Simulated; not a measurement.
Relaxed SiO₂ (space group Pbcn):

```
SiO2
1.0
    4.04667     0.00000     0.00000
    0.00000     4.99908     0.00000
    0.00000     0.00000     4.46225
Si O
4 8
Direct
  0.50000   0.34770   0.75000
  0.50000   0.65230   0.25000
  0.00000   0.15230   0.25000
  0.00000   0.84770   0.75000
  0.26826   0.61715   0.58041
  0.73174   0.38285   0.41959
  0.23174   0.88285   0.08041
  0.76826   0.11715   0.91959
  0.76826   0.88285   0.41959
  0.23174   0.11715   0.58041
  0.73174   0.61715   0.91959
  0.26826   0.38285   0.08041
```

A phonon eigenvector at Γ is frozen into this cell: atom i moves by Q times the vector below, so Q is the largest atomic displacement, in Å. The cell is held.

```tsv
atom	x	y	z
Si1	0.163	0.000	-0.449
Si2	0.163	0.000	-0.449
Si3	-0.163	0.000	-0.449
Si4	-0.163	0.000	-0.449
O5	0.633	-0.666	0.394
O6	0.633	-0.666	0.394
O7	-0.633	0.666	0.394
O8	-0.633	0.666	0.394
O9	-0.633	-0.666	0.394
O10	-0.633	-0.666	0.394
O11	0.633	0.666	0.394
O12	0.633	0.666	0.394
```

The numbers are results of LDA (plane waves to 420 eV, PAW, scalar-relativistic), not measurements. k mesh 7×6×6 (Γ-centred), Fermi-Dirac smearing 0.05 eV. E stands for the smeared free energy. SiO2 was relaxed with its symmetry unable to fall. This structure of SiO2 comes from the Materials Project and wasn't matched to a measured cell, so whether it has been observed is unchecked; the measured cells at hand have space group No. 92 or 136 or 152 or 180. ΔE is measured from the undisplaced structure.

```
Q (Å)   ΔE (meV/cell)
------  -------------
-0.180           2466
-0.120           1077
-0.060            267
0.000               0
0.060             267
0.120            1077
0.180            2466
```

Task: Which DFPT wavenumber at Γ belongs to this mode?
A. 793 cm⁻¹
B. 692 cm⁻¹
C. 352 cm⁻¹
D. 511 cm⁻¹

Result: D, 511 cm⁻¹. The curvature of the scan gives 511 cm⁻¹

(For displaced atoms, the force is minus the slope of the energy, and its curvature is a force constant, which sets phonon frequencies.)
